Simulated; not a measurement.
An input:

```yaml
crystal:
  lattice:
    - [14.0, 0.0, 0.0]
    - [0.0, 14.4, 0.0]
    - [0.0, 0.0, 14.8]
  atoms:
    - { symbol: Cm, position: [0.5, 0.5, 0.5], spin: 8.0 }
  symmetry: { detect: false, time_reversal: true }
hamiltonian:
  xc: revpbe
  pseudopotentials:
    kind: paw
    paw:
      Cm: "pseudopotentials/Cm.paw"
basis:
  ecutwfc: 420
  fft_grid_basis: typed
kpoints:
  mp_grid: { grid: [1, 1, 1], shift: [0, 0, 0] }
magnetization:
  spin_polarized: true
scf:
  occupations: { method: fermi_dirac, width: 0.01 }
```

Output

```
Engine: dft, aarch64-unknown-linux-gnu
Pseudopotentials: kind: paw
Pseudopotential: Cm, paw, valence charge 18, recommended cutoff 420 eV (normal) 
Functional definition: revPBE
  parameter kappa = 1.245
  parameter beta = 0.06672455060314922
  exchange = pbe_x(kappa = kappa, mu = beta*pi^2/3)
  correlation = pbe_c(beta = beta)
Crystal: 1 atoms, lattice volume = 2983.680 Å³
Basis set: ecut = 420 eV, 58327 PW (Γ)
Bands: 17, of which v1, the nominal top of the filled ones, is band 9 counted from 1 (8 counted from 0)
Symmetry: 1 space group operations
k-points: 1
Non-local potential: Cm, projectors of the file, l = 0: 3, l = 1: 2, l = 2: 2, l = 3: 3
PAW form: soft (Blöchl's): semilocal exchange-correlation on the pseudo side does not see the compensation charge
PAW frozen core: Cm, regenerated for the run's functional, and the local potential with it (the file was generated under x = pbe(κ = 0.804, μ = 0.2195149727645171), c = pbe(β = 0.06672455060314922))
PAW one-centre angular grid: Cm, 590 points (default); XC on 64 Gauss nodes
Initial density: superposition of atomic densities (neutral atoms: chi_scale 0, normalization atom)
Starting moments: Σ|m| = 8 μB on 1 of 1 site
Initial wavefunctions: pseudopotential atomic-orbital guess
Functional: x = revpbe(κ = 1.245, μ = 0.2195149727645171), c = pbe(β = 0.06672455060314922)
iter 1 solved again at ethr=1.69e-3 eV; its pass at ethr=3.10e-3 eV (dr2=3.05e-1 eV) is discarded
SCF iter   1: F=—  HF=-16205.966566 eV  |F-HF|=—  |Δ(HF+E_count)|=         —  Δρ=1.81e-3 (↑1.81e-3 ↓1.41e-3)  dr2=3.05e-1  dr2_m=7.37e-3  M=7.461 μB ∫|m|=7.463 μB  β_m=0.30  ethr=1.69e-3  ⟨swp⟩=1.0  Hψ=441  notcnv=0
Mixer restart at iter 1: flushing history
automatic band count: the SCF goes on with 21 bands, as 17 were too few: the levels above may hold too much charge
spin=Collinear: Resta preconditioning applied to the charge; magnetization (m = ρ↑ − ρ↓) channel mixes plain (no charge-response kernel on spin).
SCF iter   2: F=—  HF=-16206.062502 eV  |F-HF|=—  |Δ(HF+E_count)|=   9.59e-2  Δρ=9.94e-4 (↑4.92e-4 ↓9.94e-4)  dr2=4.99e-2  dr2_m=5.31e-3  M=7.429 μB ∫|m|=7.430 μB  β_m=0.40  ethr=1.69e-3  ⟨swp⟩=3.5  Hψ=83  notcnv=0
SCF iter   3: F=—  HF=-16206.184126 eV  |F-HF|=—  |Δ(HF+E_count)|=   1.22e-1  Δρ=1.00e-3 (↑4.59e-4 ↓1.00e-3)  dr2=1.55e-2  dr2_m=1.22e-2  M=7.317 μB ∫|m|=7.318 μB  β_m=0.70  ethr=2.77e-4  ⟨swp⟩=3.0  Hψ=103  notcnv=0
SCF iter   4: F=—  HF=-16206.230914 eV  |F-HF|=—  |Δ(HF+E_count)|=   4.68e-2  Δρ=1.20e-3 (↑6.28e-4 ↓1.20e-3)  dr2=3.57e-2  dr2_m=1.60e-2  M=7.230 μB ∫|m|=7.236 μB  β_m=0.85  ethr=8.63e-5  ⟨swp⟩=2.5  Hψ=53  notcnv=0
...
SCF iter  18: F=—  HF=-16206.781653 eV  |F-HF|=—  |Δ(HF+E_count)|=   2.39e-3  Δρ=8.69e-5 (↑3.13e-5 ↓8.69e-5)  dr2=2.63e-4  dr2_m=5.65e-5  M=6.000 μB ∫|m|=6.074 μB  β_m=0.83  ethr=3.20e-6  ⟨swp⟩=5.0  Hψ=130  notcnv=0  defer=6
SCF iter  19: F=—  HF=-16206.782106 eV  |F-HF|=—  |Δ(HF+E_count)|=   4.52e-4  Δρ=1.34e-5 (↑6.74e-6 ↓1.34e-5)  dr2=5.83e-6  dr2_m=1.94e-6  M=6.002 μB ∫|m|=6.076 μB  β_m=0.89  ethr=1.46e-6  ⟨swp⟩=2.5  Hψ=75  notcnv=0  defer=6
SCF iter  20: F=—  HF=-16206.782121 eV  |F-HF|=—  |Δ(HF+E_count)|=   1.55e-5  Δρ=4.67e-6 (↑2.56e-6 ↓4.67e-6)  dr2=1.31e-6  dr2_m=1.80e-7  M=6.001 μB ∫|m|=6.075 μB  β_m=0.83  ethr=3.24e-8  ⟨swp⟩=2.0  Hψ=60  notcnv=0  defer=6
SCF iter  21: F=—  HF=-16206.782123 eV  |F-HF|=—  |Δ(HF+E_count)|=   1.57e-6  Δρ=2.62e-6 (↑1.86e-6 ↓2.62e-6)  dr2=5.58e-7  dr2_m=5.76e-8  M=6.001 μB ∫|m|=6.075 μB  β_m=0.73  ethr=7.27e-9  ⟨swp⟩=2.0  Hψ=58  notcnv=0  defer=6
SCF iter  22: F=—  HF=-16206.782104 eV  |F-HF|=—  |Δ(HF+E_count)|=   1.90e-5  Δρ=1.71e-5 (↑5.45e-6 ↓1.71e-5)  dr2=9.31e-6  dr2_m=2.30e-6  M=6.001 μB ∫|m|=6.075 μB  β_m=0.87  ethr=3.10e-9  ⟨swp⟩=3.0  Hψ=76  notcnv=0  defer=6  recentre
SCF iter  23: F=—  HF=-16206.782081 eV  |F-HF|=—  |Δ(HF+E_count)|=   2.26e-5  Δρ=2.39e-5 (↑8.15e-6 ↓2.39e-5)  dr2=1.91e-5  dr2_m=4.49e-6  M=6.003 μB ∫|m|=6.076 μB  β_m=0.69  ethr=3.10e-9  ⟨swp⟩=3.5  Hψ=90  notcnv=0  defer=6
SCF iter  24: F=—  HF=-16206.782123 eV  |F-HF|=—  |Δ(HF+E_count)|=   4.19e-5  Δρ=2.06e-6 (↑1.29e-6 ↓2.06e-6)  dr2=2.71e-7  dr2_m=3.97e-8  M=6.001 μB ∫|m|=6.075 μB  β_m=0.66  ethr=3.10e-9  ⟨swp⟩=3.0  Hψ=89  notcnv=0  defer=6
SCF iter  25: F=—  HF=-16206.782123 eV  |F-HF|=—  |Δ(HF+E_count)|=   4.34e-8  Δρ=1.71e-6 (↑8.65e-7 ↓1.71e-6)  dr2=1.11e-7  dr2_m=2.77e-8  M=6.001 μB ∫|m|=6.075 μB  β_m=0.68  ethr=1.51e-9  ⟨swp⟩=2.0  Hψ=58  notcnv=0  defer=6
SCF iter  26: F=—  HF=-16206.782123 eV  |F-HF|=—  |Δ(HF+E_count)|=   2.42e-7  Δρ=2.46e-7 (↑2.15e-7 ↓2.46e-7)  dr2=6.63e-10  dr2_m=1.20e-9  M=6.001 μB ∫|m|=6.075 μB  β_m=0.84  ethr=6.19e-10  ⟨swp⟩=2.0  Hψ=58  notcnv=0  defer=6
SCF iter  27: F=-16206.782123 eV  HF=-16206.782123 eV  |F-HF|=1.89e-9  |Δ(HF+E_count)|=   9.21e-9  Δρ=2.47e-7 (↑1.42e-7 ↓2.47e-7)  dr2=9.23e-10  dr2_m=8.22e-10  M=6.001 μB ∫|m|=6.075 μB  ethr=3.69e-12  ⟨swp⟩=1.0  Hψ=115  notcnv=0
SCF 1 converged in 27 iterations: F = -16206.782123 eV  dr2 = 9.23e-10
iteration 27: the least curvature of the free energy that was read at this close is 0.001 (0.039 in the run's own bands): near zero (its residual is 0.007), and the free energy falls along no way that was tried (none was if the reading's last walks met no value under 0.05)
SCF converged after 27 iterations
Magnetization: 6.0013 μB (12.0006 up, 5.9994 down)
Absolute magnetization: 6.0751 μB (∫|ρ↑−ρ↓|, with the PAW one-centre terms)
Spin contamination: 0.0103 ħ² per cell (⟨S²⟩ above its minimum at these occupations)
Per-site moments (μB) at R_I (Å): [(6.00156383477607, 5.775)]
Free energy (F): -16206.782123 eV
Harris-Foulkes:  -16206.782123 eV  (|F-HF|=1.89e-9)
Internal energy: -16206.782013 eV  (E = F + TS)
E sigma→0 (E₀):  -16206.782068 eV
Entropy (-TS):   -0.000110 eV (-0.110 meV/atom)
Fermi energy:    -1.191872 eV
--- Per-component energies (eV) ---
  E_band       = -276.771144
  E_kinetic    = 345.885284
  E_local      = -4860.143290  (includes V_loc(G=0)·N_el)
  E_nonlocal   = 824.719458
  E_hartree    = 2053.525986
  E_xc         = -163.775804
  E_vxc        = -175.562929  (∫ρ·V_xc dr)
  E_paw        = -13947.613209  (= ΣΔE_a)
  E_vpaw       = -518.723336  (= ΣTr[D̂ρ^β])
  E_aug_tail   = 0.000001  (compensation charges beyond the density's cutoff)
  E_ewald      = -459.388518
  E_core_change = 0.008079  (= ΣΔE_core)
  E_smearing   = -0.000110  (= −TS)
  E_closure    = -0.000000  (closes the sum)
  Σ components = -16206.782123   (vs F -16206.782123, Δ=0.00e0)
--- Band table (eV) ---
  k-point 0 ↑: bands = ["-53.3570", "-23.9526", "-23.9525", "-23.9525", "-4.2065", "-4.2065", "-4.2065", "-4.1228", "-4.1228", "-4.1227", "-3.7515", "-3.4039", "-1.1115", "-1.1109", "-0.9794", "-0.9792", "-0.9790", "-0.7136", "-0.7093", "-0.7040", "-0.1227"]
  k-point 0 ↓: bands = ["-50.0489", "-21.5618", "-21.5618", "-21.5617", "-3.4137", "-1.2656", "-0.8499", "-0.8499", "-0.8499", "-0.6476", "-0.6423", "-0.6359", "-0.5293", "-0.5293", "-0.5293", "-0.4983", "-0.4976", "-0.4972", "-0.4221", "-0.4188", "-0.1439"]
```

Command:

```sh
dft run input.yaml --threads 4 --pin off --max-ram 8192MiB --backend cpu --events-out ev --progress --plain --runs-dir out
```

On 4 threads of Arm Neoverse V2 (shared host) this took about 18 s of wall time and 67 s of CPU time, with 1.7 GiB at the peak.

Open f shells have many self-consistent states, so the state found may not be the lowest.
